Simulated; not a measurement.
# Memo: Which nitrides hold their nitrogen?

At an interface, nitrogen moves towards the element that binds it most strongly. Formation energy per nitrogen atom ranks the binary nitrides, and the reference for it cancels in every difference. The yardstick is β-Si3N4. Reaction per N atom: the row's nitride plus the reference's other element gives the reference nitride plus the row's element.

Where the numbers come from: ΔH_f: r²SCAN, 0 K, against the elements in the same set-up, no fitted corrections; the partner's electronegativity: pymatgen's element table.

Started from generated or typed cells, with no claim that the phase is known: 4H-AlN. Runs started from generated or typed cells of the structure named: β-Si3N4; TiN. Whether these are the forms stable at ambient conditions was not checked: Mo2N (anti-anatase). Spin–orbit coupling is left out unless named. No other phase of the formula is at hand at the same level beside Mo2N (anti-anatase). ΔH_f counts from the lowest computed solid of each element, oxygen or nitrogen as a molecular crystal: Al (Fm-3m), Mo (Im-3m), N (Pa-3), Si (Fd-3m), Ti (P6/mmm).

The figures follow from the printed values by these rules: energy per N = ΔH_f × atoms per N; reaction energy = reference − row (positive: the row is not reduced).

β-Si3N4, the reference, has ΔH_f −1.273 eV/atom, atoms per N 1.750, the partner's electronegativity 1.90. That gives energy per N: −1.273 × 1.750 = −2.228 eV; reaction energy: (−2.228) − (−2.228) = 0.00 eV.

TiN (rock salt) has ΔH_f −1.934 eV/atom, atoms per N 2.000, the partner's electronegativity 1.54. That gives energy per N: −1.934 × 2.000 = −3.868 eV; reaction energy: (−2.228) − (−3.868) = 1.64 eV.

Mo2N (anti-anatase) has ΔH_f −0.316 eV/atom, atoms per N 3.000, the partner's electronegativity 2.16. By the same steps, energy per N −0.948 eV, reaction energy −1.28 eV.

4H-AlN has ΔH_f −1.611 eV/atom, atoms per N 2.000, the partner's electronegativity 1.61. By the same steps, energy per N −3.222 eV, reaction energy 0.99 eV.

By reaction energy (most stable first): TiN (1.64 ± 0.084), 4H-AlN (0.99 ± 0.084), β-Si3N4 (0.00 ± 0.074), Mo2N (anti-anatase) (−1.28 ± 0.12). The ± follows from allowances picked for this note (ΔH_f 0.04 eV/atom, 0.025 eV on the figure itself), carried to first order and added in quadrature, each row's own inputs moving alone; ≈ joins neighbours closer than their two ± added in quadrature. 2 of the 3 others clearly beat the reference on this figure.

Not reduced by the reference's element: 4H-AlN, TiN (the elements of such rows can in turn scavenge nitrogen from β-Si3N4). Reduced: Mo2N (anti-anatase).

Decision: TiN comes first by reaction energy. This holds for the figure and assumptions above, and the caveats below decide whether it survives in a device.

Lower nitrides of the row's element, ternary and intermetallic products and entropy are ignored and can undo a positive result. Uncorrected formation energies carry the functional's error for the molecule, which cancels in the reaction energy. Phases over 50 meV/atom above the lowest one at hand were not drawn (by r²SCAN where it compared them, else by the largest value; a layered or molecular lowest phase counts only with a dispersion term); other phases could lie lower still. Rows were sampled with a lean to familiar crystals, related or not, whatever their agreement with measurement; tables with many equal figures were not kept. Limits of the draw: ΔH_f under −0.1 eV/atom; for ΔH_f, runs without a dispersion term, no Mn, and elements whose lowest cell is their usual one. As a rule kept out of such tables: 4f compounds, open-shell compounds run without a Hubbard term, cells found unstable in the tests at hand, cells close to a higher symmetry, and runs set to a pressure or over 12 % in volume from the crystal's fullest run.
